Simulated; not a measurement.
The start is a generated trial cell of AlNi3 in the AFLOW prototype A3B_tI8_139_bd_a (D0_22, as in TiAl3). The structure is fully relaxed (lattice and positions, P = 0) with PBEsol (plane waves to 420 eV, PAW, scalar-relativistic). The first steps use a coarse 13×13×13 k-mesh.

The start:
```yaml
crystal:
  lattice:
    - [-1.70159, 1.70159, 3.79020]
    - [1.70159, -1.70159, 3.79020]
    - [1.70159, 1.70159, -3.79020]
  atoms:
    - { symbol: Ni, position: [0.50000, 0.50000, 0.00000] }
    - { symbol: Ni, position: [0.75000, 0.25000, 0.50000] }
    - { symbol: Ni, position: [0.25000, 0.75000, 0.50000] }
    - { symbol: Al, position: [0.00000, 0.00000, 0.00000] }
```
Spin-polarised start, with parallel moments on Ni.

### Question
How much energy is released per atom?

### Answer
0.05 eV/atom.

### Question
Is the relaxed structure metallic? Give its gap.

### Answer
Zero (metallic).

The space group stays I4/mmm (No. 139) (the run could not lower it); the end is AFLOW prototype A3B_tI8_139_bd_a (D0_22, as in TiAl3), with 4 atoms in the primitive cell. Final values are on a 18×18×18 k-mesh of the relaxed cell. No spin polarisation in the result: the starting moments vanished. A magnetic state may lie lower.

The run could not lose the symmetry of its start; a randomly shaken copy of 8 atoms returns to this structure.

All atoms sit on sites fixed by symmetry, so only the cell could relax.

The relaxed structure here is a generated cell of AlNi3: the first start was made by placing the elements on the sites of a structure type, and the end was not matched to a known phase here, so it may be hypothetical. Known forms of AlNi3 include space group No. 221.
